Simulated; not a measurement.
Here is the system:

AgI:
```cif
data_Ag2I2
_chemical_formula_sum 'Ag2 I2'
_space_group_name_H-M_alt 'P 1'
_space_group_IT_number 1
_cell_length_a 4.65026
_cell_length_b 4.65026
_cell_length_c 7.59545
_cell_angle_alpha 90.000
_cell_angle_beta 90.000
_cell_angle_gamma 120.000
loop_
_space_group_symop_operation_xyz
  'x, y, z'
loop_
_atom_site_label
_atom_site_type_symbol
_atom_site_fract_x
_atom_site_fract_y
_atom_site_fract_z
_atom_site_occupancy
Ag1 Ag 0.33333 0.66667 0.00238 1
Ag2 Ag 0.66667 0.33333 0.50238 1
I1 I 0.33333 0.66667 0.37752 1
I2 I 0.66667 0.33333 0.87752 1
```

This is the r²SCAN-relaxed structure.

Q: All from plane-wave PAW r²SCAN, unless another level is named. Give the Born charges (a third of the trace).

A: Ag +1.21, I -1.21 e.

Q: What about the static dielectric constant ε0 (ions relaxed, cell fixed)?

A: 6.36 (xx = yy), 6.56 (zz).

Q: Next, the electronic dielectric constant ε∞ (DFPT)?

A: 4.57 (xx = yy), 4.63 (zz).

Q: Give the Bader charges.

A: Ag +0.35, I -0.35 e.

Space group P6_3mc (wurtzite). The cell was relaxed with r²SCAN under the symmetry of its start; of distortions, only those at the zone centre were tested. No spin polarisation was allowed. Scalar-relativistic: spin–orbit coupling is off unless named, which matters more the heavier the elements.

Potentials: the earlier of the program's two PAW sets.
